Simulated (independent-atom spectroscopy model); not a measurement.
k-ratios are calculated against notional pure-element standards by Monte Carlo with 8000 tracks; absorption is included, secondary fluorescence is not, and H to Be give no line.

Question: At 25 keV and take-off angle 40° a compound of density 10.539 g/cm³ gives the k-ratios Y Lα 0.289, Au Mα 0.536. It holds only these elements. What is its simplest formula?

Answer: The composition follows by iterating the matrix correction: YAu, with mass fractions Y 31.1 %, Au 68.9 %. The matrix corrections, mass fraction over k-ratio, are Y 1.08, Au 1.29; the escaping fractions of the generated X-rays are Y 0.54, Au 0.46.

Run: 1.1 s of CPU time on 1 thread of Intel(R) Xeon(R) Processor @ 2.60GHz (shared host), peak memory 0.87 GiB. The time includes the standards where they had not yet been cached.
